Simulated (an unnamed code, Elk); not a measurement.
## Code against code: SrMg (Pm-3m)

```
Sr Mg
1.0
     3.90000    0.00000    0.00000
     0.00000    3.90000    0.00000
     0.00000    0.00000    3.90000
Sr Mg
1 1
Cartesian
  1.9500 1.9500 1.9500
  0.0000 0.0000 0.0000
```

Cell and positions are as listed in the database, not relaxed. Both programs use LDA, scalar-relativistic bands, a 8×8×8 mesh for the density and a 12×12×12 mesh for the levels. Elk 11.2.3 with local patches: APW+lo, RKmax 7.5, extra and conduction local orbitals on the fine mesh. The unnamed code: LAPW with a basis error target of 1 meV/atom.

Task: How do the interband spectra along x compare, as means of ε₂ over windows of 3 eV (independent particles; Gaussian lines of σ = 0.15 eV in the unnamed code, Lorentzian lines of half width 0.11 eV in Elk)?

Result: 

```csv
window (eV),Elk,unnamed code,unnamed code/Elk
3 to 6,3.61,3.57,0.99
6 to 9,0.82,0.78,0.95
9 to 12,0.27,0.26,0.95
12 to 15,0.09,0.07,–
15 to 18,0.20,0.18,0.87
18 to 21,1.26,1.32,1.05
21 to 24,0.72,0.70,0.97
```

Lorentzian tails move some weight between windows, most of all next to a gap or a strong peak.

Task: And the Drude plasma energy along x?

Result: Elk's sum at the mesh points (smearing 0.11 eV) gives 4.29 eV, the unnamed code's at the mesh points (smearing 0.027 eV) 4.69 eV, and a sum over the unnamed code's slopes with each state quadratic over its cell 4.11 eV. Sums at mesh points hang on mesh and smearing, so their spread is mostly sampling and not basis.

Caveats: these sums move with the mesh, by several per cent and more for small sheets.

Wall times with 2 atoms in the input: LDA band structure in the unnamed code, 33 s on one thread of Intel Xeon Platinum 8488C (Sapphire Rapids). The hosts were shared, so the times are rough. The unnamed code was a development build.
